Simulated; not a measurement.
CaIn2:
```
CaIn2
1.0
    4.96334     0.00000     0.00000
   -2.48167     4.29838     0.00000
    0.00000     0.00000     7.80578
Ca In
2 4
Direct
  0.00000   0.00000   0.75000
  0.00000   0.00000   0.25000
  0.33333   0.66667   0.95197
  0.66667   0.33333   0.04803
  0.66667   0.33333   0.45197
  0.33333   0.66667   0.54803
```

Relaxed with PBE.

Map the electron localisation function on the plane through (0.000, 0.000, 0.750) spanned by u = [0, 0, 1] and v = [1, -1, 0] in lattice vectors, from the unnamed program at the PBE level (PAW).

x is the fraction of u, y of v (the angle between them is 90°; rows are the nearest grid lines); atoms in the plane: Ca at (0.00, 0.00), Ca at (0.50, 0.00), In at (0.20, 0.33), In at (0.30, 0.67), In at (0.70, 0.67), In at (0.80, 0.33).
```
|8999840001100027999889997200011000489998|
|9999720011110014899999984100111100279999|
|9997310012221001589999851001222100137999|
|3210001244443210001221000123444421000123|
|0000124444444443321111233444444444210000|
|0012333322333333344554433333332233332100|
|0112333223222233234554323322223223332110|
|0112332331000012323553232100001332332110|
|0112332321000002323553232000001232332110|
|1112332232211123234554323211122322332111|
|1122333222322332234554322332232223332211|
|2223445544333334444444444333334455443222|
|4444433333345554432222344555433333344444|
|5543233322322333321111233332232233323455|
|5532332111232233321111233322321112332355|
|5432210000023323221111223233200000122345|
|5432310000023223221111223223200000132345|
|5543333222332233221001223322332223333455|
|5543333333223333211001123333223333333455|
|1112344444444432100000012344444444432111|
|2210012344443210012332100123444432100122|
|9997300012221002689999862001222100037999|
|9999720011110014899999984100111100279999|
|8999840001100027999889997200011000489998|
```
Scale: ten equal steps from 0.000 (start of '0') to 0.863 (end of '9'), in the order '0123456789'; x runs from 0.000 to 1.00, y from 0.000 (bottom) to 1.00 (top).

The density is the valence pseudo-density with augmentation charge, so density and ELF within about 1 Å of a nucleus are not all-electron values.

Space group P6_3/mmc. The workflow started from a Materials Project entry (that database holds measured and hypothetical structures alike); the Crystallography Open Database copy checked does not list it. Its standing as an ambient phase is unchecked. Symmetry was held in the PBE relaxation; of distortions, only those at the zone centre were tested.

Potentials: the later of the program's two PAW sets.
